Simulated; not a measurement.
**Is this Bi4Se3 stable against decomposition?**

Method: DFT PBE, scalar-relativistic, plane waves, PAW. Settings: cutoff 420 eV, Γ-centred meshes spaced at most about 0.3 Å⁻¹, and about 0.25 Å⁻¹ or finer for metals (2π included), Gaussian smearing. No spin polarisation.

The zero of energy is the elements' standard structures at the same level; no fitted shifts are applied.

All energies are static (0 K, no zero-point motion). Weakly bound directions are ill-defined at this level, which has no dispersion term (Bi2Se3 R-3m). These runs have no spin–orbit coupling, which can matter for Bi. The reference form of Se is held partly by dispersion forces, which this level lacks.

The competitors are the elements and 7 reference phases of this chemical system (from databases or known types: Bi2Se, Bi2Se3, Bi3Se4, Bi4Se3, Bi8Se9, BiSe, BiSe2), relaxed at the same level; other known phases may be missing.

The candidate was reached from: random cell.

```
Bi Se
1.0
     5.48017    0.00000    0.00000
    -2.74009    4.74597    0.00000
     0.00000    0.00000    9.67030
Bi Se
4 3
Direct
  0.33333 0.66667 0.66731
  0.66667 0.33333 0.66731
  0.66667 0.33333 0.33270
  0.33333 0.66667 0.33270
  0.50000 0.00000 0.00000
  0.00000 0.50000 0.00000
  0.50000 0.50000 0.00000
```

Question: Into what would it decompose?

Answer: Its formation energy is 0.219 eV/atom. The lowest competing mixture at this composition is this:

```tsv
phase	space group	source	share of atoms	ΔE_f (eV/atom)
Bi	-	element	0.2857	0.000
Bi2Se3	R-3m (No. 166)	Materials Project	0.7143	-0.392
```

The mixture lies at -0.280 eV/atom, and the candidate lies 0.50 eV/atom above it. The candidate matches no cell in the subsets of the Crystallography Open Database and the Materials Project at hand. The margin is far too high for a likely synthesis. The Crystallography Open Database lists this formula in another space group (No. 166).
